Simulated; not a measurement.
PbO: stiffness from a series of strains

```
CELL_PARAMETERS angstrom
3.97440 0.00000 0.00000
0.00000 3.97440 0.00000
0.00000 0.00000 5.02200
ATOMIC_POSITIONS crystal
Pb 0.00000 0.50000 0.23510
Pb 0.50000 0.00000 0.76490
O 0.00000 0.00000 0.00000
O 0.50000 0.50000 0.00000
```

Atoms are numbered in the order listed.

The cell is a measured one (Crystallography Open Database entry 9012700); the temperature and pressure of the measurement aren't taken into account, and nothing was relaxed.

Spin–orbit coupling is left out, though it moves levels of the heavy atoms by tenths of an eV or more.

Computed with an electronic-structure code, DFT, LDA, all-electron LAPW, scalar-relativistic.

Sampling and basis: a Γ-centred 7×7×6 k mesh, Fermi–Dirac smearing of 0.03 eV, basis error target 1 meV/atom, no spin polarisation.

The strain is applied along the Cartesian axes of the cell as listed (the other components stay zero). Fractional coordinates are held (clamped ions).

σ is the change of stress from the unstrained cell, whose pressure is -1.80 GPa (positive in compression); in σ tension is positive, so slopes are stress–strain coefficients at that pressure.

Only quantities that a quadratic follows smoothly over the whole series are listed; rougher ones are left out.

```
    εzz  σzz (GPa)  σxx (GPa)
-0.0200      -1.89      -1.31
 0.0000       0.00       0.00
 0.0100       0.93       0.59
 0.0200       1.84       1.14
```

**Question.** Fit the series and read off the stiffness at zero strain.

**Answer.** Least-squares fits y = p0 + p1 x + p2 x² to the rows give σzz (GPa): p1 = 93.3, p2 = -66; σxx (GPa): p1 = 61.2, p2 = -210. So C33 = 93 GPa and C13 = 61 GPa, for these axes.

**Question.** One run, at εzz = -0.0100, is withheld. Predict its row.

**Answer.** The fits give -0.94, -0.63; the run gave -0.94, -0.63.

Cost: 5 timed runs behind this (inputs of 4 atoms) took 88 s to 2.8 min of wall time each (median 89 s), on one thread of Arm Neoverse V1 or Arm Neoverse V2. Launch command: `dft run input.yaml --threads 1 --pin off --max-ram 4096MiB --backend cpu --events-out ev --progress --plain --runs-dir out`. The hosts were shared, so the times are rough. The program was a development build.
